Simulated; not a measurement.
YAl₃ (space group P6_3/mmc)

```
YAl3
1.0
    6.20798     0.00000     0.00000
   -3.10399     5.37627     0.00000
    0.00000     0.00000     4.59292
Y Al
2 6
Direct
  0.33333   0.66667   0.75000
  0.66667   0.33333   0.25000
  0.14789   0.29579   0.25000
  0.85211   0.70421   0.75000
  0.85211   0.14789   0.75000
  0.14789   0.85211   0.25000
  0.70421   0.85211   0.25000
  0.29579   0.14789   0.75000
```

Equation-of-state scan: isotropic scaling of the cell above, V₀ being its volume. The atoms relax within the cell's symmetry.

The numbers are results of PBEsol (plane waves to 420 eV, PAW, scalar-relativistic), not measurements. k mesh 9×9×10 (Γ-centred), Fermi-Dirac smearing 0.05 eV. Energies are smeared free energies. Compression counts positive. With the shape held, the modulus is that of even scaling; a crystal free to change shape is softer. This structure of YAl3 comes from the Materials Project and wasn't matched to a measured cell, so whether it has been observed is unchecked. YAl3 is run without spin polarisation. YAl3 was relaxed with its symmetry unable to fall. ΔE is measured from the relaxed starting cell. The last digit holds for this mesh only.

```tsv
V (Å³/atom)	ΔE (meV/atom)
18.012	18.3
18.299	10.0
18.587	withheld
18.874	1.1
19.162	0.0
19.449	1.0
19.736	3.9
20.024	8.6
20.311	14.9
```

### Question
Fit a third-order Birch-Murnaghan form (E₀, V₀, B₀, B₀′ free) to the given rows and predict ΔE at V = 18.587.

### Answer
Least squares on the 8 given rows: ΔE = E₀ + (9V₀B₀/16)·y²·[2 + (B₀′ − 4)y], y = (V₀/V)^(2/3) − 1, with V₀ = 19.162 Å³/atom, B₀ = 76.44 GPa (160.2 GPa = 1 eV/Å³; the term in eV is multiplied by 1000), B₀′ = 4.08, E₀ = 0.01 meV/atom; root-mean-square residual 0.02 meV/atom. At 18.587 the fit gives 4.3 meV/atom; the calculation gives 4.3 meV/atom, the same to the digits shown. For the pressure the fit gives 2.5 GPa against the computed 2.5 GPa.

(A scan under strain: stresses follow from slopes of the energy per volume, elastic moduli from its curvatures.)
